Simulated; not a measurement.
Starting cell, HgS (zinc blende):

```yaml
crystal:
  lattice:
    - [0.00000, 2.93793, 2.93793]
    - [2.93793, 0.00000, 2.93793]
    - [2.93793, 2.93793, 0.00000]
  atoms:
    - { symbol: Hg, position: [0.00000, 0.00000, 0.00000] }
    - { symbol: S, position: [0.75000, 0.75000, 0.75000] }
```

In this cell atom 1 (Hg, nearest neighbour S at 2.544 Å; its periodic images, 4.2 Å or more away, move with it) is moved by s along Cartesian [111], unit vector (0.577, 0.577, 0.577); all other atoms and the cell stay fixed.

Calculation: PBEsol (plane waves to 420 eV, PAW, scalar-relativistic). k mesh 8×8×8 (Γ-centred), Fermi-Dirac smearing 0.05 eV. The energy includes the smearing's −TS. With partly filled bands, energies and forces of such displacements shift with the k mesh and the smearing. At this level the bands of HgS touch or barely overlap. HgS was relaxed with its symmetry unable to fall. Spin-orbit coupling is left out, though Hg is heavy. ΔE is measured from the undisplaced structure. The last digit holds for this mesh only.

| s (Å) | ΔE (meV/cell) |
|---|---|
| -0.510 | 1189.4 |
| -0.408 | withheld |
| -0.306 | 270.6 |
| -0.204 | 95.5 |
| -0.102 | 19.0 |
| 0.000 | 0.0 |
| 0.102 | 12.6 |
| 0.204 | 42.6 |
| 0.306 | 82.7 |
| 0.408 | 128.5 |
| 0.510 | 176.3 |

Question: Fit a polynomial form (powers 2, 3, 4) to the given rows and predict ΔE at s = -0.408.

Answer: Least squares on the 10 given rows: ΔE = (1541)·s² + (-3770)·s³ + (4196)·s⁴, in meV/cell with s in Å; root-mean-square residual 8.59 meV/cell. At -0.408 the fit gives 628.8 meV/cell; the calculation gives 605.4 meV/cell, so the interpolation is off by 23.4 (+3.9 %). The quadratic term alone would give 256.5 meV/cell.

(For displaced atoms, the force is minus the slope of the energy, and its curvature is a force constant, which sets phonon frequencies.)
